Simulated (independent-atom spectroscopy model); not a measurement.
## Ion backscattering of BaTcO₃

Material: BaTcO₃, density 6.973 g/cm³ (from a DFT-relaxed cell). Simulated ion backscattering from a thin film (Rutherford cross sections with L'Ecuyer screening, mean atomic weights, no energy loss or resonances); ideal resolution, and atoms about as light as the ion give no peak.

Conditions: 0.2 MeV ¹H ions, scattering angle 165°.

```
energy (keV)  assignment  relative intensity  kinematic factor  cross section (b/sr)
       156.1           O                 6.4            0.7805                  2.12
       192.1          Tc                59.9            0.9604                  59.7
       194.3          Ba               100.0            0.9716                  99.6
```

**Question.** How do the shares of the listed intensity compare with the atomic fractions?

**Answer.** Ba: 60.1 % of the intensity, 20.0 % of the atoms; Tc: 36.0 % of the intensity, 20.0 % of the atoms; O: 3.8 % of the intensity, 60.0 % of the atoms. The Rutherford cross section grows roughly as Z².
